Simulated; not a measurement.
GeTe (R3m), relaxed and computed with several functionals (plane waves, PAW).

```json
[
 {"functional": "PBE+D3(BJ)", "a (Å)": "4.218", "c (Å)": "11.063", "V (Å³/atom)": "28.41", "gap (eV)": "0.55", "ΔH_f (eV/atom)": "-0.12"},
 {"functional": "PBE", "a (Å)": "4.227", "c (Å)": "10.938", "V (Å³/atom)": "28.20", "gap (eV)": "0.56", "ΔH_f (eV/atom)": "-0.09"},
 {"functional": "r²SCAN", "a (Å)": "(withheld)", "c (Å)": "(withheld)", "V (Å³/atom)": "(withheld)", "gap (eV)": "(withheld)", "ΔH_f (eV/atom)": "(withheld)"}
]
```

Question: Some entries are withheld; supply them.

Answer: 
- r²SCAN, a (Å): 4.187
- r²SCAN, c (Å): 11.073
- r²SCAN, V (Å³/atom): 28.02
- r²SCAN, gap (eV): 0.59
- r²SCAN, ΔH_f (eV/atom): -0.03

Weakly bound layers, chains or molecules computed without a dispersion correction, so cells and soft constants are ill determined: GeTe, R3m (Ge on 3a, Te on 3a) with PBE; GeTe, R3m (Ge on 3a, Te on 3a) with r²SCAN. All cells were relaxed under the symmetry of their starts (and spin orders); stability against distortions was not tested throughout. Scalar-relativistic: spin–orbit coupling is off unless named, which matters more the heavier the elements.

Potentials: the later of the program's two PAW sets.

The program is a plane-wave DFT code.

Formation energies count from the lowest solids of the elements computed at the same level, not from gases.
